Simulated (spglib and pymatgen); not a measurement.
An unreduced description of a crystal follows.

```
Te2W
1.0
    2.51978     0.98203     2.31753
   -7.50596    -4.11755    12.64244
    6.71646    -2.75370   -14.34575
Te W
8 4
Direct
  0.98655   0.00459   0.26684
  0.74491   0.12541   0.14602
  0.98655   0.50459   0.76684
  0.15322   0.42126   0.18351
  0.74491   0.62541   0.64602
  0.91158   0.54208   0.06269
  0.15322   0.92126   0.68351
  0.91158   0.04208   0.56269
  0.53240   0.23167   0.37310
  0.36573   0.31500   0.95643
  0.53240   0.73167   0.87310
  0.36573   0.81500   0.45643
```

### Question
Find the space group, the conventional cell and the occupied Wyckoff positions.

### Answer
Hexagonal, point group 6/mmm, Pearson symbol hP6; the primitive cell holds 6 atoms. Sites, in one of the equivalent choices of origin:

Space group P6₃/mmc (No. 194); a = b = 3.5616 Å, c = 14.8472 Å, α = β = 90.00°, γ = 120.00°

```
atom  site  symmetry       x       y       z
----  ----  --------  ------  ------  ------
Te      4f       3m.  0.6667  0.3333  0.1292
W       2c      -6m2  0.3333  0.6667  0.2500
```

Coordinates from mp-1019322 of the Materials Project (computed, not measured). By spglib and pymatgen, symprec 0.01 Å.
